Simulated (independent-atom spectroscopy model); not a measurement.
X-ray reflectivity of BN / Si

Calculated: specular X-ray reflectivity by Parratt recursion with Névot-Croce roughness and Henke factors; no beam divergence or background; θ is the grazing angle of incidence, not 2θ. Photon energy 10000 eV; layers from the top.

| layer | density (g/cm³) | thickness (nm) | roughness of its top (nm) |
| --- | --- | --- | --- |
| BN | 1.95 | 2.21 | 0.41 |
| Si | 2.33 | substrate | 0.67 |

```csv
θ (°),log₁₀ R
0.1,-0.01
0.15,-0.02
0.2,-0.85
0.25,-1.55
0.3,-2.00
0.35,-2.37
0.4,-2.68
0.45,-2.95
0.5,-3.20
0.55,-3.43
0.6,-3.64
0.65,-3.84
0.7,-4.01
0.75,-4.17
0.8,-4.30
0.85,-4.43
0.9,-4.53
0.95,-4.63
1,-4.71
1.05,-4.79
1.1,-4.87
1.15,-4.95
1.2,-5.02
1.25,-5.10
1.3,-5.18
1.35,-5.26
1.4,-5.35
1.45,-5.43
1.5,-5.52
1.55,-5.61
1.6,-5.71
1.65,-5.80
1.7,-5.90
1.75,-6.00
1.8,-6.10
1.85,-6.19
1.9,-6.29
1.95,-6.39
2,-6.49
2.05,-6.58
```

The reflectivity stays below one half from 0.2° on. Away from its ends the grid shows no minima deeper than 0.02 in log₁₀ R, and log₁₀ R is -6.6 at 2.05°.
